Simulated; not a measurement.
YPt$_{3}$:
```xyz
4
Lattice="-2.0237 2.0237 4.1662 2.0237 -2.0237 4.1662 2.0237 2.0237 -4.1662" Properties=species:S:1:pos:R:3 pbc="T T T"
Pt     0.0000     0.0000     4.1662
Pt     0.0000     2.0237     2.0831
Pt     2.0237     0.0000     2.0831
Y      0.0000     0.0000     0.0000
```

Relaxed with PBEsol. Special points in fractions of this cell's reciprocal vectors: Γ (0.000, 0.000, 0.000); X (0.000, 0.000, 0.500); P (0.250, 0.250, 0.250); N (0.000, 0.500, 0.000); M (0.500, 0.500, -0.500); S (0.309, 0.691, -0.309); S0 (-0.309, 0.309, 0.309); R (-0.118, 0.118, 0.500); G (0.500, 0.500, -0.118).

Question: List the band energies nearest the Fermi level at these points for the unnamed program at the PBEsol level (PAW).

Answer: In eV from the Fermi level; about four levels below and three above (degenerate sets whole), none deeper than 8.9 eV; points with the same levels are listed once.

| k | below | above |
|---|---|---|
| Γ | -1.58 -1.58 -1.38 -0.53 | 0.67 2.71 2.75 |
| X | -1.52 -1.29 -0.71 -0.17 | 0.68 1.44 2.13 |
| P | -1.21 -1.21 -1.13 -0.51 -0.50 | 2.03 2.03 3.19 3.19 |
| N | -1.72 -1.55 -1.48 -0.28 | 0.20 0.64 2.55 |
| M | -0.50 -0.50 -0.47 -0.10 | 0.67 3.17 3.17 |
| S | -1.45 -1.43 -0.59 -0.20 | 0.36 2.85 4.40 |
| R | -1.19 -0.83 -0.79 -0.61 | 0.15 0.70 2.16 |

Space group I4/mmm. The cell is a constructed one: a structure type filled with these elements; neither database checked (COD, Materials Project) lists it. COD files the formula under space group No. 221. Whether it is the stable phase at ambient conditions was not checked. The PBEsol relaxation kept the symmetry of its start; its stability against distortions is not shown here. The run is not spin-polarised. Scalar-relativistic: spin–orbit coupling is off unless named, which matters more the heavier the elements.

Potentials: the earlier of the program's two PAW sets. The files were generated under PBE; for other functionals the program regenerates the frozen cores, and for LDA and PBEsol the local potential too.
